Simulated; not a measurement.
LiBr (rock salt, Fm-3m), a = b = c = 5.4801 Å, α = β = γ = 90.00°; the cell used has 2 atoms.

Relaxed with r²SCAN.

Q: Give the optical modes at the zone centre with their infrared and Raman activity from DFPT, r²SCAN in a plane-wave PAW code.

A: Transverse frequencies, without the LO–TO term; a row sums one degenerate level.

| ω (cm⁻¹) | degeneracy | IR ((D/Å)²/amu) | Raman (Å⁴/amu) | activity | symmetry |
|---|---|---|---|---|---|
| 159 | 3 | 16.16 | 0 | IR | T1u |

Q: How high does the top mode go among those that the LO–TO term moves?

A: 335 cm⁻¹ for q along x.

The r²SCAN relaxation kept the symmetry of its start; phonons on a q-mesh show no instability.

Potentials: the later of the program's two PAW sets.
